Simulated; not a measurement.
SiS₂:
```
CELL_PARAMETERS angstrom
     -2.77107     4.82382     2.76143
      2.77107    -4.82382     2.76143
      2.77107     4.82382    -2.76143
ATOMIC_POSITIONS crystal
  S  0.88257 0.79016 0.67273
  S  0.38257 0.70984 0.09241
  S  0.61743 0.29016 0.90759
  S  0.11743 0.20984 0.32727
  Si 0.75000 0.75000 0.00000
  Si 0.25000 0.25000 0.00000
```

Relaxed with r²SCAN+D4.

Give charges and volumes of the independent atoms from Bader basins, with the unnamed program at the r²SCAN+D4 level (PAW).



```
atom  Bader charge (e)  Bader volume (Å³)
----  ----------------  -----------------
S1               -1.36               34.1
Si5              +2.72                5.7
```

Space group Ibam. The r²SCAN+D4 relaxation kept the symmetry of its start.

Potentials: the later of the program's two PAW sets.
